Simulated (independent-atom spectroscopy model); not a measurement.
X-ray fluorescence of La₂CuTe₄

Material: La₂CuTe₄, density 6.529 g/cm³ (from a DFT-relaxed cell). Calculated with the Sherman equation for a thick sample under monochromatic light: primary fluorescence only, ideal detector. Only a fixed set of main lines is modelled (Kα, Kβ; from Sc Lℓ, Lη, Lα, Lβ1-4,6,15, Lγ1-3; from Gd Mα and Mβ, which are rough), and Siegbahn partners within 80 eV are merged at their weighted mean. Lines under 1 keV or 0.3 % are left out.

Conditions: 12 keV photons, incidence 90°, take-off 30° from the surface.

| energy (keV) | assignment | relative intensity | depth (μm) |
| --- | --- | --- | --- |
| 3.335 | Te Lℓ | 0.85 | 1.2 |
| 3.606 | Te Lη | 0.43 | 1.4 |
| 3.768 | Te Lα1,2 | 29.8 | 1.6 |
| 4.029 | Te Lβ1 | 19.5 | 1.8 |
| 4.101 | Te Lβ3,4 | 10.9 | 1.9 |
| 4.121 | La Lℓ | 1.4 | 1.9 |
| 4.302 | Te Lβ2,15 | 5.3 | 2.1 |
| 4.529 | La Lη | 0.37 | 1.2 |
| 4.572 | Te Lγ1 | 1.8 | 1.3 |
| 4.649 | La Lα1,2 | 19.8 | 1.1 |
| 4.829 | Te Lγ2,3 | 1.4 | 1.1 |
| 5.042 | La Lβ1 | 12.0 | 1.1 |
| 5.062 | La Lβ4 | 2.0 | 1.1 |
| 5.143 | La Lβ3 | 3.2 | 1.2 |
| 5.384 | La Lβ2,15 | 4.0 | 1.3 |
| 5.792 | La Lγ1 | 2.3 | 1.3 |
| 6.069 | La Lγ2,3 | 1.4 | 1.3 |
| 8.041 | Cu Kα1,2 | 100.0 | 2.3 |
| 8.905 | Cu Kβ1,3 | 16.7 | 2.9 |

The depth is the 1/e sampling depth of each line in this geometry.
